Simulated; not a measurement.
An input:

Input:
```yaml
crystal:
  lattice:
    - [3.1819224389, 0.0, 0.0]
    - [-1.5909612195, 2.755625665, 0.0]
    - [0.0, 0.0, 13.06971847]
  atoms:
    - { symbol: W, position: [0.3333333333, 0.6666666667, 0.25] }
    - { symbol: W, position: [0.6666666667, 0.3333333333, 0.75] }
    - { symbol: S, position: [0.3333333333, 0.6666666667, 0.6306616768] }
    - { symbol: S, position: [0.6666666667, 0.3333333333, 0.3693383232] }
    - { symbol: S, position: [0.6666666667, 0.3333333333, 0.1306616768] }
    - { symbol: S, position: [0.3333333333, 0.6666666667, 0.8693383232] }
kpoints:
  mp_grid: { grid: [10, 10, 3] }
hamiltonian:
  xc: r2scan
  pseudopotentials: { paw: { folder: ./paw }, kind: paw }
scf:
  occupations: { method: gaussian, width: 0.01 }
relax:
  f_tol: 0.01
  max_steps: 60
  cell: { stress_tol: 0.015 }
output: { eigenvalues: true }
```

Question: How many symmetry operations and irreducible k-points will the run report?

Answer: 24 operations, 28 of 300 k-points.

Question: With a cutoff of 500 eV, how many plane waves at Γ?

Answer: 2897.

It took very roughly 27 core-seconds on shared server cores.

Space group P6_3/mmc. Symmetry was held in the r²SCAN relaxation. No spin polarisation was allowed. A crystal of weakly bound layers computed without a dispersion correction: the cell and the soft elastic constants depend strongly on that. Scalar-relativistic: spin–orbit coupling is off unless named, which matters more the heavier the elements.

Potentials: the earlier of the program's two PAW sets. The files were generated under PBE; for other functionals the program regenerates the frozen cores, and for LDA and PBEsol the local potential too.

The program is a plane-wave DFT code.
